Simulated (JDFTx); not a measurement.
An input for a modified build of JDFTx (Pb(0001), vacuum; bohr, hartree) and the course of its log:

```
lattice \
  6.5603542036 3.2801771018 0.0000000000 \
  0.0000000000 5.6814333990 0.0000000000 \
  0.0000000000 0.0000000000 47.2431531156
coords-type Lattice
ion Pb 0.6666666670 0.6666666670 -0.1799217000 0
ion Pb 0.0000000000 0.0000000000 -0.0599739000 0
ion Pb 0.6666666670 0.6666666670 0.0599739000 0
ion Pb 0.0000000000 0.0000000000 0.1799217000 0
ion-species pseudo/pb_pbe_v1.upf
elec-cutoff 20 100
elec-ex-corr gga-PBE
coulomb-interaction Slab 001
coulomb-truncation-embed 0 0 0
kpoint-folding 8 8 1
elec-smearing Fermi 0.01
lcao-params 10
elec-n-bands 39
electronic-scf nIterations 100 energyDiffThreshold 1e-10
dump-name vac.$VAR
dump End State Ecomponents EigStats BandEigs Forces ElecDensity IonicPositions Fillings Kpoints Dtot
```

```
[one cycle in 5 is shown, and the last three; fluid-solver lines are left out]
	FillingsUpdate:  mu: -0.169509994  nElectrons: 56.000000
SCF: Cycle:  0   F: -243.904512656357269   dF: -3.512e-02   |Residual|: 3.292e-02   |deigs|: 7.977e-02
	FillingsUpdate:  mu: -0.161663730  nElectrons: 56.000000
SCF: Cycle:  5   F: -243.911429250592050   dF: -1.865e-04   |Residual|: 2.232e-03   |deigs|: 3.316e-03
	FillingsUpdate:  mu: -0.144493651  nElectrons: 56.000000
SCF: Cycle: 10   F: -243.911492906167382   dF: -4.671e-06   |Residual|: 8.590e-04   |deigs|: 5.115e-03
	FillingsUpdate:  mu: -0.136111235  nElectrons: 56.000000
SCF: Cycle: 15   F: -243.911514871615196   dF: -1.347e-06   |Residual|: 4.143e-05   |deigs|: 2.360e-04
	FillingsUpdate:  mu: -0.136078873  nElectrons: 56.000000
SCF: Cycle: 20   F: -243.911520595334508   dF: -7.511e-07   |Residual|: 1.698e-04   |deigs|: 1.113e-05
	FillingsUpdate:  mu: -0.136061128  nElectrons: 56.000000
SCF: Cycle: 25   F: -243.911523436742016   dF: -3.950e-07   |Residual|: 2.554e-04   |deigs|: 3.743e-05
	FillingsUpdate:  mu: -0.136045001  nElectrons: 56.000000
SCF: Cycle: 30   F: -243.911524648695973   dF: -1.559e-07   |Residual|: 2.791e-04   |deigs|: 3.981e-05
	FillingsUpdate:  mu: -0.136000188  nElectrons: 56.000000
SCF: Cycle: 35   F: -243.911525144868875   dF: -6.765e-08   |Residual|: 3.552e-04   |deigs|: 9.006e-05
	FillingsUpdate:  mu: -0.135975504  nElectrons: 56.000000
SCF: Cycle: 40   F: -243.911525408792841   dF: -3.849e-08   |Residual|: 3.617e-04   |deigs|: 5.465e-05
	FillingsUpdate:  mu: -0.136069198  nElectrons: 56.000000
SCF: Cycle: 45   F: -243.911525586378957   dF: -2.694e-08   |Residual|: 9.424e-06   |deigs|: 4.022e-05
	FillingsUpdate:  mu: -0.136064591  nElectrons: 56.000000
SCF: Cycle: 50   F: -243.911525724935387   dF: -2.405e-08   |Residual|: 7.001e-06   |deigs|: 2.069e-06
	FillingsUpdate:  mu: -0.136064024  nElectrons: 56.000000
SCF: Cycle: 55   F: -243.911525799320003   dF: -1.180e-08   |Residual|: 1.878e-05   |deigs|: 3.235e-07
	FillingsUpdate:  mu: -0.136063649  nElectrons: 56.000000
SCF: Cycle: 60   F: -243.911525843625640   dF: -7.265e-09   |Residual|: 2.494e-05   |deigs|: 1.020e-06
	FillingsUpdate:  mu: -0.136064033  nElectrons: 56.000000
SCF: Cycle: 65   F: -243.911525870653662   dF: -4.459e-09   |Residual|: 1.305e-05   |deigs|: 8.877e-08
	FillingsUpdate:  mu: -0.136063158  nElectrons: 56.000000
SCF: Cycle: 70   F: -243.911525887074220   dF: -2.622e-09   |Residual|: 8.753e-07   |deigs|: 1.128e-06
	FillingsUpdate:  mu: -0.136060440  nElectrons: 56.000000
SCF: Cycle: 75   F: -243.911525896909410   dF: -1.570e-09   |Residual|: 8.886e-07   |deigs|: 4.942e-07
	FillingsUpdate:  mu: -0.136060374  nElectrons: 56.000000
SCF: Cycle: 80   F: -243.911525903472040   dF: -1.026e-09   |Residual|: 2.663e-06   |deigs|: 4.635e-08
	FillingsUpdate:  mu: -0.136060365  nElectrons: 56.000000
SCF: Cycle: 85   F: -243.911525907488908   dF: -6.465e-10   |Residual|: 5.777e-06   |deigs|: 3.502e-08
	FillingsUpdate:  mu: -0.136060222  nElectrons: 56.000000
SCF: Cycle: 90   F: -243.911525909953440   dF: -4.211e-10   |Residual|: 6.411e-06   |deigs|: 2.160e-07
	FillingsUpdate:  mu: -0.136059826  nElectrons: 56.000000
SCF: Cycle: 95   F: -243.911525911407011   dF: -2.383e-10   |Residual|: 6.217e-06   |deigs|: 1.515e-07
	FillingsUpdate:  mu: -0.136059795  nElectrons: 56.000000
SCF: Cycle: 97   F: -243.911525911755433   dF: -1.794e-10   |Residual|: 6.541e-06   |deigs|: 7.852e-08
	FillingsUpdate:  mu: -0.136059865  nElectrons: 56.000000
SCF: Cycle: 98   F: -243.911525911907177   dF: -1.517e-10   |Residual|: 7.400e-06   |deigs|: 2.311e-07
	FillingsUpdate:  mu: -0.136059737  nElectrons: 56.000000
SCF: Cycle: 99   F: -243.911525912076712   dF: -1.695e-10   |Residual|: 6.204e-06   |deigs|: 5.264e-07
SCF: None of the convergence criteria satisfied after 100 iterations.
IonicMinimize: Iter:   0  F: -243.911525912076712  |grad|_K:  0.000e+00
IonicMinimize: Converged (|grad|_K<1.000000e-04).
```

This run gave no converged result. The loop ran out of cycles short of its threshold. It has stalled and not diverged: the last ten energies span 2e-09 Ha, so the total is near its end, but levels, forces and charges aren't shown converged.
